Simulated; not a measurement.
# AcAs in the antiNiAs structure

Method: PBE, scalar-relativistic; no spin polarisation; PAW, 600 eV, 10×10×6 k-mesh, Gaussian smearing of 0.05 eV. The datasets are the program's generated set soft_2.

```
CELL_PARAMETERS angstrom
4.42876 0.00000 0.00000
-2.21438 3.83542 0.00000
0.00000 0.00000 7.74688
ATOMIC_POSITIONS crystal
Ac 0.33333 0.66667 0.25000
Ac 0.66667 0.33333 0.75000
As 0.00000 0.00000 0.00000
As 0.00000 0.00000 0.50000
```

The start was a prototype's sites filled with these elements, not a measured cell.

Path: Γ–M–K–Γ–A–L–H–A | L–M | H–K, with Γ = (0.000, 0.000, 0.000), M = (0.500, 0.000, 0.000), K = (0.333, 0.333, 0.000), A = (0.000, 0.000, 0.500), L = (0.500, 0.000, 0.500), H = (0.333, 0.333, 0.500) in reciprocal vectors of the calculation's cell.

Is it a metal or an insulator, and if it has a gap, where are the band edges on this path?

A metal: bands cross the Fermi level.

Levels between -3 and 2 eV from the Fermi level at the path's named points:
| point | below E_F (eV) | above E_F (eV) |
| --- | --- | --- |
| Γ | -1.36 -1.36 -0.89 -0.89 | 0.26 0.89 1.05 1.65 1.65 |
| M | -2.00 -1.94 -1.83 -0.54 -0.10 -0.09 |  |
| K | -2.24 -2.24 -2.15 -1.98 -1.98 -0.66 | 1.45 1.45 |
| A | -2.43 -2.43 -1.22 -1.22 -1.22 -1.22 |  |
| L | -2.53 -2.53 -1.89 -1.89 -1.26 -1.26 | 1.18 1.18 |
| H | -2.95 -2.95 -1.62 -1.62 -0.98 -0.98 | 1.75 1.75 |

Formal charges Ac³⁺, As³⁻ balance and leave closed shells on every ion, yet the run finds no gap: the anions' valence bands overlap the cations' empty bands by 0.3 eV on the mesh. Semilocal functionals make gaps too small, by up to about 1 eV in such compounds, so the real crystal may have a narrow gap or be a semimetal.

Scalar-relativistic only: spin–orbit splittings of the heavy atoms' levels are missing.

Time and hardware: the PBE single point behind this (4 atoms in its input) took 2.3 min of wall time on 2 threads (processor not recorded). The program was a development build.
